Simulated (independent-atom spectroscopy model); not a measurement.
# X-ray reflectivity of TiO₂ / VO₂ / Cu / SiO₂

Model calculation of the specular X-ray reflectivity by Parratt recursion with Névot-Croce roughness and Henke factors; no beam divergence or background; θ is the grazing angle of incidence, not 2θ. Photon energy 8047.8 eV; layers from the top.

| layer | density (g/cm³) | thickness (nm) | roughness of its top (nm) |
| --- | --- | --- | --- |
| TiO₂ | 3.8 | 6.04 | 0.64 |
| VO₂ | 4.51 | 29.7 | 0.48 |
| Cu | 7.84 | 15 | 0.63 |
| SiO₂ | 2.2 | substrate | 0.83 |

(θ (°), log₁₀ R): (0.070, -0.01), (0.090, -0.02), (0.110, -0.02), (0.130, -0.02), (0.150, -0.03), (0.170, -0.03), (0.190, -0.04), (0.210, -0.05), (0.230, -0.06), (0.250, -0.08), (0.270, -0.11), (0.290, -0.19), (0.310, -0.71), (0.330, -0.50), (0.350, -0.71), (0.370, -0.95), (0.390, -0.60), (0.410, -1.07), (0.430, -1.59), (0.450, -1.42), (0.470, -2.33), (0.490, -1.96), (0.510, -1.85), (0.530, -2.74), (0.550, -1.93), (0.570, -1.61), (0.590, -1.84), (0.610, -2.84), (0.630, -2.44), (0.650, -2.12), (0.670, -2.41), (0.690, -3.10), (0.710, -2.62), (0.730, -2.59), (0.750, -3.47), (0.770, -3.09), (0.790, -2.42), (0.810, -2.38), (0.830, -2.80), (0.850, -4.24), (0.870, -3.00), (0.890, -2.75), (0.910, -3.00), (0.930, -3.79), (0.950, -3.71), (0.970, -3.48), (0.990, -4.01), (1.010, -4.24), (1.030, -3.37), (1.050, -3.22), (1.070, -3.51), (1.090, -4.29), (1.110, -3.74), (1.130, -3.43), (1.150, -3.57), (1.170, -4.25), (1.190, -5.35), (1.210, -4.24), (1.230, -4.29), (1.250, -4.63)

The reflectivity stays below one half from 0.31° on. Away from its ends the grid shows 13 minima deeper than 0.02 in log₁₀ R, and log₁₀ R is -4.6 at 1.25°.
